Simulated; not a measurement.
BN:
Space group Fm-3m (No. 225); a = 3.4917 Å, b = 3.4917 Å, c = 3.4917 Å, α = 90.00°, β = 90.00°, γ = 90.00°

```csv
atom,site,symmetry,x,y,z
N,4a,m-3m,0.0000,0.0000,0.0000
B,4b,m-3m,0.5000,0.5000,0.5000
```
(The calculation used a cell of 2 atoms; values per cell refer to that cell.)

This is the r²SCAN-relaxed structure.

Task: All from the unnamed program at the r²SCAN level (PAW), unless another level is named. Estimate the electronic dielectric constant ε∞ (DFPT).

Result: 8.05.

Task: What about the Born charges (a third of the trace)?

Result: N -3.89, B +3.89 e.

A made-up cell: these elements were put on the sites of a structure type; neither database checked (COD, Materials Project) lists it. It is not the phase usual at ambient conditions (space group No. 186, 194, 216). The cell was relaxed with r²SCAN under the symmetry of its start. At this level the phase is dynamically unstable (imaginary phonons).

Potentials: the later of the program's two PAW sets.
